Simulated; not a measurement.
AlPt3C:
```
AlPt3C
1.0
    4.15209     0.00000     0.00000
    0.00000     4.15209     0.00000
    0.00000     0.00000     4.15209
Al Pt C
1 3 1
Direct
  0.00000   0.00000   0.00000
  0.00000   0.50000   0.50000
  0.50000   0.00000   0.50000
  0.50000   0.50000   0.00000
  0.50000   0.50000   0.50000
```

Relaxed with r²SCAN. Special points in fractions of this cell's reciprocal vectors: Γ (0.000, 0.000, 0.000); X (0.000, 0.500, 0.000); M (0.500, 0.500, 0.000); R (0.500, 0.500, 0.500).

Problem. List the band energies nearest the Fermi level at these points for the unnamed program at the r²SCAN level (PAW).

Solution. In eV from the Fermi level; about four levels below and three above (degenerate sets whole), none deeper than 8.9 eV; points with the same levels are listed once.

```json
[
 {"k": "Γ", "below": "-1.17 -1.12 -1.12 -1.12", "above": "1.16 1.16 1.16"},
 {"k": "X", "below": "-2.49 -1.12 -0.32 -0.32", "above": "1.32 3.20 3.85 3.85"},
 {"k": "M", "below": "-2.48 -1.83 -0.58 -0.58", "above": "1.01 2.23 4.98"},
 {"k": "R", "below": "-2.64 -2.64 -1.34 -1.34 -1.34", "above": "0.97 0.97 0.97"}
]
```

Space group Pm-3m (anti-perovskite). The start of the workflow was typed in or built on a structure type; neither database checked (COD, Materials Project) lists it. Its standing as an ambient phase is unchecked. The r²SCAN relaxation kept the symmetry of its start; whether a distortion lowers the energy is not shown. No spin polarisation was allowed. Its formation energy is positive at this level, so the cell may be metastable or incomplete. Scalar-relativistic: spin–orbit coupling is off unless named, which matters more the heavier the elements.

Potentials: the earlier of the program's two PAW sets.
